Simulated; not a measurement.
TiGe2N4:
```xyz
7
Lattice="3.0408 0.0000 0.0000 -1.5204 2.6334 0.0000 0.0000 0.0000 40.0000" Properties=species:S:1:pos:R:3 pbc="T T F"
N      0.0000     1.7556    16.4817
Ge     1.5204     0.8778    17.0674
N      1.5204     0.8778    18.9209
Ti     0.0000     0.0000    20.0000
N      0.0000     1.7556    21.0791
Ge     0.0000     1.7556    22.9326
N      1.5204     0.8778    23.5183
```
Free-standing layer in the xy plane with vacuum along z and no interaction between images.

Relaxed with r²SCAN+D4.

### Question
All from r²SCAN+D4 (plane waves, PAW), unless another level is named. Give the hole effective mass with spin–orbit coupling, in the valley at Γ.

### Answer
0.36 mₑ.

### Question
Next, the electron effective mass with spin–orbit coupling, along x and y in the valley at the M point (0, ½, 0), which lies on the y axis?

### Answer
0.35 along x, 2.1 along y (mₑ).

### Question
Give the HSE06 ionisation potential.

### Answer
6.88 eV.

### Question
Predict the ionisation potential (Kohn–Sham).

### Answer
6.38 eV.

Space group P-3m1 (MA2Z4 (octahedral core, outer Z over the far inner Z)-type). The layer was typed in or built on a layer type; whether it exists free-standing was not checked. The r²SCAN+D4 relaxation kept the symmetry of its start; its stability against distortions is not shown here. No spin polarisation was allowed. Spin–orbit coupling is left out wherever it is not named.

Potentials: the later of the program's two PAW sets.

Edges and masses are those of Kohn–Sham bands, whose gap is no quasiparticle gap.
